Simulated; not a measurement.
All numbers below come from DFT PBE, scalar-relativistic, plane waves, PAW. All cells share a 420 eV cutoff and Γ-centred k meshes spaced at most about 0.3 Å⁻¹ (2π included). No spin polarisation.

These are static total energies at zero pressure.

Two forms of RbCaH₃ were relaxed alike.

1. Space group R-3 (No. 148), trigonal, a = 6.329 Å, c = 18.282 Å. Rb has 3 H at 2.83 Å, 3 H at 3.04 Å, 1 Ca at 3.87 Å, 3 Rb at 3.87 Å, 3 H at 3.92 Å, 6 Ca at 4.28–4.48 Å and 3 H at 4.48 Å; Ca is surrounded by 6 H at 2.29–2.31 Å, 3 Ca at 3.67 Å, 1 Rb at 3.87 Å and 6 Rb at 4.28–4.48 Å; around H lie 2 Ca at 2.29–2.31 Å, 1 H at 2.77 Å, 1 Rb at 2.83 Å and 1 Rb at 3.04 Å.

2. Space group Pm-3m (No. 221), cubic, a = 4.538 Å. Rb is surrounded by 12 H at 3.21 Å and 8 Ca at 3.93 Å; around Ca lie 6 H at 2.27 Å and 8 Rb at 3.93 Å; around H lie 2 Ca at 2.27 Å, 4 Rb at 3.21 Å and 8 H at 3.21 Å.

Question: Which is lower in energy, and by how much?

Answer: Cell 2 is lower, by 36 meV/atom. Cell 1 has space group R-3 (No. 148), 21.1 Å³/atom and a gap of 3.49 eV on its mesh; cell 2 has the cubic perovskite type, space group Pm-3m (No. 221), 18.7 Å³/atom and a gap of 3.28 eV. Counting H atoms around Ca and Rb (those within 1.25 times the shortest such distance or 1.15 times the sum of covalent radii, 1.27 where that leaves under three), cell 1 has Rb 6, Ca 6 and cell 2 has Rb 12, Ca 6. The denser one is the lower, and pressure would at first widen the difference. Origin: cell 1, invented; cell 2, reached from a cell as deposited in COD, among other starts. Shaken at random and relaxed again, cell 2 came back. Checks on cell 2: no imaginary mode on a 2×2×2 q mesh.

Kohn–Sham gaps at this level usually fall short of measured ones. With hydrogen, zero-point motion can shift such differences by 10 meV/atom or more. Cells without such a test can be saddle points.
